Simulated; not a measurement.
A comparison from first-principles data. A metal film that reacts with Si consumes substrate; on a shallow junction the depth consumed per thickness of contact matters as much as the driving force.

TiSi2 serves as the reference. 10 nm of metal is deposited and fully reacted. All products have no gap at this level.

Where the numbers come from: volume per atom: r²SCAN, relaxed cell; metal volume, Si volume: r²SCAN, the element in its room-temperature structure; ΔH_f: r²SCAN, 0 K, against the elements in the same set-up, no fitted corrections.

Started from generated or typed cells, with no claim that the phase is known: ZrSi2 (Cmcm, oS12). Runs started from generated or typed cells of the structure named: TiSi2. Whether these are the forms stable at ambient conditions was not checked: Ti5Si3 (P6₃/mcm, hP16). No claim is made that these are known or stable phases: Fe11Si5 (Pm-3m, cP16). Over 15 meV/atom above the lowest phase of their formula at hand: TiSi2 (24 meV/atom, r²SCAN). Magnetic states: Fe11Si5 (Pm-3m, cP16) ferromagnetic, as set for this run. Functionals of the SCAN family are commonly reported to give itinerant 3d magnets too large moments and volumes. Spin–orbit coupling is left out unless named. No other phase of the formula is at hand at the same level beside Ti5Si3 (P6₃/mcm, hP16), Fe11Si5 (Pm-3m, cP16). ΔH_f counts from the lowest computed solid of each element: Fe (Im-3m, ferromagnetic), Si (Fd-3m), Ti (P6/mmm), Zr (P6_3/mmc).

| crystal | Si atoms per metal atom | V (Å³/atom) | V of the metal (Å³/atom) | V of Si (Å³/atom) | ΔH_f (eV/atom) |
|---|---|---|---|---|---|
| ZrSi2 (Cmcm, oS12) | 2.000 | 16.75 | 23.51 | 20.17 | −0.663 |
| TiSi2 (Fddd), reference | 2.000 | 13.96 | 17.31 | 20.17 | −0.523 |
| Fe11Si5 (Pm-3m, cP16) | 0.455 | 10.60 | 11.78 | 20.17 | −0.167 |
| Ti5Si3 (P6₃/mcm, hP16) | 0.600 | 15.33 | 17.31 | 20.17 | −0.803 |

The figures follow from the printed values by these rules: Si consumed = metal thickness × y × V(Si)/V(metal); product = metal thickness × (1 + y) × V/V(metal); ratio = consumed/product; volume change = product/(metal + consumed) − 1.

### Question
Work out Si consumed, product thickness, Si consumed per nm of product and volume change for Ti5Si3 (P6₃/mcm, hP16).

### Answer

Si consumed: 10 × 0.600 × 20.17/17.31 = 6.99 nm; product thickness: 10 × (1 + 0.600) × 15.33/17.31 = 14.17 nm; Si consumed per nm of product: 6.99/14.17 = 0.49; volume change: 100 × (14.17/(10 + 6.99) − 1) = −17 %.

### Question
Which order results for Si consumed per nm of product (lowest first)?

### Answer
The same steps for every row:

| crystal | Si consumed (nm) | product thickness (nm) | consumed per nm of product | volume change (%) |
|---|---|---|---|---|
| ZrSi2 (Cmcm, oS12) | 17.16 | 21.37 | 0.80 | −21 |
| TiSi2 (Fddd), reference | 23.30 | 24.19 | 0.96 | −27 |
| Fe11Si5 (Pm-3m, cP16) | 7.79 | 13.09 | 0.60 | −26 |
| Ti5Si3 (P6₃/mcm, hP16) | 6.99 | 14.17 | 0.49 | −17 |

By Si consumed per nm of product (lowest first): Ti5Si3 (P6₃/mcm, hP16) (0.49 ± 0.016), Fe11Si5 (Pm-3m, cP16) (0.60 ± 0.019), ZrSi2 (Cmcm, oS12) (0.80 ± 0.025), TiSi2 (0.96 ± 0.030). The ± follows from allowances picked for this note (volume per atom 1 %, 3 % for the model), carried to first order and added in quadrature; ≈ joins neighbours closer than their two ± added in quadrature. On this figure 3 of 3 candidates do clearly better than the reference.

Which phase forms first is kinetic; barrier heights, resistivities and agglomeration are not treated. Phases over 50 meV/atom above the lowest one at hand were not drawn (by r²SCAN where it compared them, else by the largest value; a layered or molecular lowest phase counts only with a dispersion term); other phases could lie lower still. Rows were sampled with a lean to familiar crystals, related or not, whatever their agreement with measurement; tables with many equal figures were not kept. Limits of the draw: ΔH_f under −0.03 eV/atom; for ΔH_f, runs without a dispersion term and no Mn. The lowest computed cell of Ti (P6/mmm) is not its room-temperature one (P6_3/mmc), which gives the metal volume. As a rule kept out of such tables: 4f compounds, cells found unstable in the tests at hand, cells close to a higher symmetry, and runs set to a pressure or over 12 % in volume from the crystal's fullest run.
